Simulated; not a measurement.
A relaxation computed with an electronic-structure code, from input to last step.

```yaml
crystal:
  lattice:
    - [-3.265, 3.265, 4.715]
    - [3.265, -3.265, 4.715]
    - [3.265, 3.265, -4.715]
  atoms:
    - { symbol: Rb, position: [0.5, 0.5, 0.0] }
    - { symbol: Rb, position: [0.75, 0.25, 0.5] }
    - { symbol: Rb, position: [0.25, 0.75, 0.5] }
    - { symbol: Tl, position: [0.0, 0.0, 0.0] }
    - { symbol: F, position: [0.21, 0.21, 0.0] }
    - { symbol: F, position: [0.79, 0.79, 0.0] }
    - { symbol: F, position: [0.0, 0.29, 0.29] }
    - { symbol: F, position: [0.29, 0.0, 0.29] }
    - { symbol: F, position: [0.0, 0.71, 0.71] }
    - { symbol: F, position: [0.71, 0.0, 0.71] }
basis:
  ecutwfc: 420
kpoints:
  mp_grid: { grid: [4, 4, 4] }
hamiltonian:
  xc: pbe
scf:
  occupations: { method: gaussian, width: 0.1 }
  lower_state_search: "off"
output:
  forces: true
  stress: true
  eigenvalues: true
relax:
  adjacent_minimum: "off"
  f_tol: 0.04
  max_steps: 70
  cell: { stress_tol: 0.4 }
```

```bash
dft run input.yaml --threads 1 --pin off --max-ram 2560MiB --backend cpu --events-out ev --progress --plain --runs-dir out
```

Theory: DFT PBE, scalar-relativistic, plane waves, PAW.

Of 8 frames 8 are shown, positions in Å and forces in eV/Å; the SCF threshold varies from step to step. Steps run on the plane waves of an earlier cell, with a Pulay correction in the pressure. The basis is chosen afresh for the last frame, the zero of the energies, and at times for earlier ones too; energy and pressure step there, also at an unchanged geometry. Here that happened at steps 5 (-15 meV/atom, 1.1 GPa), 8 (-3 meV/atom, 0.1 GPa); the frames before carry an error of that size.

```xyz
10
Lattice="-3.2650 3.2650 4.7150 3.2650 -3.2650 4.7150 3.2650 3.2650 -4.7150" Properties=species:S:1:pos:R:3:forces:R:3 pbc="T T T" step=1 free_energy_over_end_meV_per_atom=443.77 pressure_GPa=20.93
Rb    0.0000    0.0000    4.7150    0.0000    0.0000    0.0000
Rb    0.0000    3.2650    2.3575    0.0000    0.0000    0.0000
Rb    3.2650    0.0000    2.3575    0.0000    0.0000    0.0000
Tl    0.0000    0.0000    0.0000    0.0000    0.0000    0.0000
F     0.0000    0.0000    1.9803    0.0000    0.0000    5.6465
F     0.0000    0.0000    7.4497    0.0000    0.0000   -5.6465
F     1.8937    0.0000    0.0000    7.0362    0.0000    0.0000
F     0.0000    1.8937    0.0000    0.0000    7.0362    0.0000
F     4.6363    0.0000    0.0000   -7.0362    0.0000    0.0000
F     0.0000    4.6363    0.0000    0.0000   -7.0362    0.0000
10
Lattice="-3.3993 3.3993 4.8856 3.3993 -3.3993 4.8856 3.3993 3.3993 -4.8856" Properties=species:S:1:pos:R:3:forces:R:3 pbc="T T T" step=2 free_energy_over_end_meV_per_atom=23.89 pressure_GPa=1.51
Rb    0.0000    0.0000    4.8856    0.0000    0.0000    0.0000
Rb    0.0000    3.3993    2.4428    0.0000    0.0000    0.0000
Rb    3.3993    0.0000    2.4428    0.0000    0.0000    0.0000
Tl    0.0000    0.0000    0.0000    0.0000    0.0000    0.0000
F     0.0000    0.0000    2.2279    0.0000    0.0000    0.5552
F     0.0000    0.0000    7.5433    0.0000    0.0000   -0.5552
F     2.1181    0.0000    0.0000    0.4825    0.0000    0.0000
F     0.0000    2.1181    0.0000    0.0000    0.4825    0.0000
F     4.6804    0.0000    0.0000   -0.4825    0.0000    0.0000
F     0.0000    4.6804    0.0000    0.0000   -0.4825    0.0000
10
Lattice="-3.4201 3.4201 4.8771 3.4201 -3.4201 4.8771 3.4201 3.4201 -4.8771" Properties=species:S:1:pos:R:3:forces:R:3 pbc="T T T" step=3 free_energy_over_end_meV_per_atom=19.63 pressure_GPa=0.63
Rb    0.0000    0.0000    4.8771    0.0000    0.0000    0.0000
Rb    0.0000    3.4201    2.4386    0.0000    0.0000    0.0000
Rb    3.4201    0.0000    2.4386    0.0000    0.0000    0.0000
Tl    0.0000    0.0000    0.0000    0.0000    0.0000    0.0000
F     0.0000    0.0000    2.2551    0.0000    0.0000    0.2272
F     0.0000    0.0000    7.4992    0.0000    0.0000   -0.2272
F     2.1363    0.0000    0.0000    0.2057    0.0000    0.0000
F     0.0000    2.1363    0.0000    0.0000    0.2057    0.0000
F     4.7039    0.0000    0.0000   -0.2057    0.0000    0.0000
F     0.0000    4.7039    0.0000    0.0000   -0.2057    0.0000
10
Lattice="-3.4213 3.4213 4.9050 3.4213 -3.4213 4.9050 3.4213 3.4213 -4.9050" Properties=species:S:1:pos:R:3:forces:R:3 pbc="T T T" step=4 free_energy_over_end_meV_per_atom=18.77 pressure_GPa=-0.08
Rb    0.0000    0.0000    4.9050    0.0000    0.0000    0.0000
Rb    0.0000    3.4213    2.4525    0.0000    0.0000    0.0000
Rb    3.4213    0.0000    2.4525    0.0000    0.0000    0.0000
Tl    0.0000    0.0000    0.0000    0.0000    0.0000    0.0000
F     0.0000    0.0000    2.2900    0.0000    0.0000   -0.0178
F     0.0000    0.0000    7.5201    0.0000    0.0000    0.0178
F     2.1467    0.0000    0.0000    0.0125    0.0000    0.0000
F     0.0000    2.1467    0.0000    0.0000    0.0125    0.0000
F     4.6959    0.0000    0.0000   -0.0125    0.0000    0.0000
F     0.0000    4.6959    0.0000    0.0000   -0.0125    0.0000
10
Lattice="-3.4213 3.4213 4.9050 3.4213 -3.4213 4.9050 3.4213 3.4213 -4.9050" Properties=species:S:1:pos:R:3:forces:R:3 pbc="T T T" step=5 free_energy_over_end_meV_per_atom=3.85 pressure_GPa=1.04
Rb    0.0000    0.0000    4.9050    0.0000    0.0000    0.0000
Rb    0.0000    3.4213    2.4525    0.0000    0.0000    0.0000
Rb    3.4213    0.0000    2.4525    0.0000    0.0000    0.0000
Tl    0.0000    0.0000    0.0000    0.0000    0.0000    0.0000
F     0.0000    0.0000    2.2900    0.0000    0.0000   -0.0177
F     0.0000    0.0000    7.5201    0.0000    0.0000    0.0177
F     2.1467    0.0000    0.0000    0.0182    0.0000    0.0000
F     0.0000    2.1467    0.0000    0.0000    0.0182    0.0000
F     4.6959    0.0000    0.0000   -0.0182    0.0000    0.0000
F     0.0000    4.6959    0.0000    0.0000   -0.0182    0.0000
10
Lattice="-3.4832 3.4832 4.9467 3.4832 -3.4832 4.9467 3.4832 3.4832 -4.9467" Properties=species:S:1:pos:R:3:forces:R:3 pbc="T T T" step=6 free_energy_over_end_meV_per_atom=3.75 pressure_GPa=0.08
Rb    0.0000    0.0000    4.9467    0.0000    0.0000    0.0000
Rb    0.0000    3.4832    2.4733    0.0000    0.0000    0.0000
Rb    3.4832    0.0000    2.4733    0.0000    0.0000    0.0000
Tl    0.0000    0.0000    0.0000    0.0000    0.0000    0.0000
F     0.0000    0.0000    2.2910    0.0000    0.0000    0.0599
F     0.0000    0.0000    7.6024    0.0000    0.0000   -0.0599
F     2.1520    0.0000    0.0000    0.1510    0.0000    0.0000
F     0.0000    2.1520    0.0000    0.0000    0.1510    0.0000
F     4.8144    0.0000    0.0000   -0.1510    0.0000    0.0000
F     0.0000    4.8144    0.0000    0.0000   -0.1510    0.0000
10
Lattice="-3.5003 3.5003 4.9063 3.5003 -3.5003 4.9063 3.5003 3.5003 -4.9063" Properties=species:S:1:pos:R:3:forces:R:3 pbc="T T T" step=7 free_energy_over_end_meV_per_atom=3.16 pressure_GPa=-0.02
Rb    0.0000    0.0000    4.9063    0.0000    0.0000    0.0000
Rb    0.0000    3.5003    2.4531    0.0000    0.0000    0.0000
Rb    3.5003    0.0000    2.4531    0.0000    0.0000    0.0000
Tl    0.0000    0.0000    0.0000    0.0000    0.0000    0.0000
F     0.0000    0.0000    2.2764    0.0000    0.0000    0.0254
F     0.0000    0.0000    7.5361    0.0000    0.0000   -0.0254
F     2.1678    0.0000    0.0000   -0.0139    0.0000    0.0000
F     0.0000    2.1678    0.0000    0.0000   -0.0139    0.0000
F     4.8328    0.0000    0.0000    0.0139    0.0000    0.0000
F     0.0000    4.8328    0.0000    0.0000    0.0139    0.0000
10
Lattice="-3.5003 3.5003 4.9063 3.5003 -3.5003 4.9063 3.5003 3.5003 -4.9063" Properties=species:S:1:pos:R:3:forces:R:3 pbc="T T T" step=8 free_energy_over_end_meV_per_atom=0.00 pressure_GPa=0.05
Rb    0.0000    0.0000    4.9063    0.0000    0.0000    0.0000
Rb    0.0000    3.5003    2.4531    0.0000    0.0000    0.0000
Rb    3.5003    0.0000    2.4531    0.0000    0.0000    0.0000
Tl    0.0000    0.0000    0.0000    0.0000    0.0000    0.0000
F     0.0000    0.0000    2.2764    0.0000    0.0000    0.0252
F     0.0000    0.0000    7.5361    0.0000    0.0000   -0.0252
F     2.1678    0.0000    0.0000   -0.0129    0.0000    0.0000
F     0.0000    2.1678    0.0000    0.0000   -0.0129    0.0000
F     4.8328    0.0000    0.0000    0.0129    0.0000    0.0000
F     0.0000    4.8328    0.0000    0.0000    0.0129    0.0000
```

It took 70 s on 1 thread of Arm Neoverse V1, on a shared host, peak memory 0.51 GiB.

The k mesh is coarse. Spin–orbit coupling is left out, which can shift energies with elements as heavy as these.